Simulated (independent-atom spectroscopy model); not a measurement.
## X-ray reflectivity of Pd / Au / LiF / Fe / GaAs

Model calculation of the specular X-ray reflectivity by Parratt recursion with Névot-Croce roughness and Henke factors; no beam divergence or background; θ is the grazing angle of incidence, not 2θ. Photon energy 8047.8 eV; layers from the top.

```
layer  density (g/cm³)  thickness (nm)  roughness of its top (nm)
   Pd            10.87            6.03                       0.51
   Au            18.07            21.3                       0.37
  LiF             2.58            3.55                       0.61
   Fe             7.82            1.89                       0.63
 GaAs             5.32       substrate                       0.17
```

```
θ (°)  log₁₀ R
 0.08    -0.01
 0.11    -0.02
 0.14    -0.02
 0.17    -0.03
  0.2    -0.04
 0.23    -0.04
 0.26    -0.05
 0.29    -0.06
 0.32    -0.07
 0.35    -0.09
 0.38    -0.11
 0.41    -0.13
 0.44    -0.17
 0.47    -0.23
  0.5    -0.36
 0.53    -0.71
 0.56    -1.76
 0.59    -2.24
 0.62    -2.23
 0.65    -1.53
 0.68    -1.85
 0.71    -2.29
 0.74    -1.51
 0.77    -1.44
  0.8    -1.86
 0.83    -2.48
 0.86    -1.81
 0.89    -1.67
 0.92    -1.95
 0.95    -2.82
 0.98    -2.61
 1.01    -2.21
 1.04    -2.31
 1.07    -2.87
  1.1    -4.65
 1.13    -3.24
 1.16    -3.13
 1.19    -3.58
 1.22    -4.71
 1.25    -3.84
 1.28    -3.48
 1.31    -3.29
 1.34    -3.22
 1.37    -3.39
  1.4    -3.74
 1.43    -3.42
 1.46    -3.05
 1.49    -3.00
 1.52    -3.26
 1.55    -4.05
 1.58    -3.74
 1.61    -3.25
 1.64    -3.19
 1.67    -3.49
  1.7    -4.49
 1.73    -4.42
 1.76    -3.77
 1.79    -3.74
 1.82    -4.11
 1.85    -4.80
```

The reflectivity stays below one half from 0.5° on. Away from its ends the grid shows 9 minima deeper than 0.02 in log₁₀ R, and log₁₀ R is -4.8 at 1.85°.
